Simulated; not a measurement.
What DFT gives for K2SeO3

```yaml
crystal:
  lattice:
    - [3.11383, 5.39331, 0.00000]
    - [-3.11383, 5.39331, 0.00000]
    - [0.00000, 0.00000, 7.01120]
  atoms:
    - { symbol: K, position: [0.00000, 0.00000, 0.00000] }
    - { symbol: O, position: [0.26900, 0.11260, 0.25950] }
    - { symbol: O, position: [0.61840, 0.26900, 0.25950] }
    - { symbol: O, position: [0.11260, 0.61840, 0.25950] }
    - { symbol: O, position: [0.73100, 0.88740, 0.74050] }
    - { symbol: O, position: [0.38160, 0.73100, 0.74050] }
    - { symbol: O, position: [0.88740, 0.38160, 0.74050] }
    - { symbol: K, position: [0.33330, 0.33340, 0.62460] }
    - { symbol: K, position: [0.66670, 0.66660, 0.37540] }
    - { symbol: Se, position: [0.33330, 0.33340, 0.14428] }
    - { symbol: Se, position: [0.66670, 0.66660, 0.85572] }
    - { symbol: K, position: [0.00000, 0.00000, 0.50000] }
```

Single point with r2SCAN, no spin polarisation. Cutoff 500 eV, PAW datasets, 5×5×4 Γ-centred k mesh, cold filling (width 0.0293 eV).

Electronic structure: The gap is 4.31 eV, indirect (the least direct gap found is 4.53 eV).
Stress: The pressure is -6.9 GPa (compression positive), so with the atoms held at these fractions the cell would first shrink; the forces are large, so a full relaxation may end otherwise. The principal stresses -7.7, -7.7, -5.2 GPa differ, so its shape would change too.
Forces: The largest is on Se11 (and as large on other atoms): 3.87 eV/Å, components (0.00, 0.00, -3.87). It makes 63° with the line to a nearest neighbour, O7 at 1.80 Å.
Band edges: Within 0.7 eV of the edges, the states project mainly on O p (91 %) below the gap and on Se p (47 %) and O p (31 %) above it.
Contacts: O–Se at 1.80 Å: least valence density 1.16 e/Å³ and ELF 0.67 there, a shared, covalent-like contact. K–O at 2.70 Å: least valence density 0.11 e/Å³ and ELF 0.03 there, a closed-shell (ionic or weak) contact. Both are smooth PAW fields, read partly inside the augmentation spheres.
Formation energy: -1.52 eV an atom against the elements' usual phases (free molecules for gases, crystals otherwise, with no correction for O₂ or N₂), so it is bound against them; other compounds may still compete. Relaxing would lower it.

Origin: a known structure type with other elements, at an estimated volume, so it need not be a known compound. Caveats: atoms or cell far from equilibrium.

The run behind this (12 atoms in its input) took 75 s on one thread (processor not recorded). The program was a development build.
